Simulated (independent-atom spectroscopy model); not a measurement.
Simulated: angle-resolved photoelectron peak ratio of a uniform film on a substrate, with effective attenuation lengths from TPP-2M inelastic mean free paths (nominal band gaps) corrected for elastic scattering by the single-scattering albedo, Dirac-Hartree-Slater cross sections, magic-angle geometry in the dipole approximation. Angles are from the surface normal. Film Nb₂O₅ (4.57 g/cm³) on InP (4.81 g/cm³), photon energy 5414.7 eV, peaks Nb 2p3/2 (film) and In 2p3/2 (substrate).

Attenuation lengths: 4.49 nm for the film peak in the film, 2.69 nm for the substrate peak in the film and 2.98 nm in the substrate.

Q: The model is R = R∞·[1 − exp(−d/(L_f cos θ))]/exp(−d/(L_s cos θ)), with L_f and L_s the lengths of the film and substrate peaks in the film, and R∞ = 0.7549 the ratio of the two bulk signals. How thick is the film?

| emission angle (°) | film/substrate ratio |
| --- | --- |
| 0 | 0.308 |
| 10 | 0.314 |
| 20 | 0.335 |
| 30 | 0.375 |
| 40 | 0.447 |
| 45 | 0.503 |
| 50 | 0.581 |
| 55 | 0.696 |

A: d = 1.3 nm. At normal emission 1 − exp(−d/L_f) = 0.252 and exp(−d/L_s) = 0.617, which gives R ≈ 0.308.
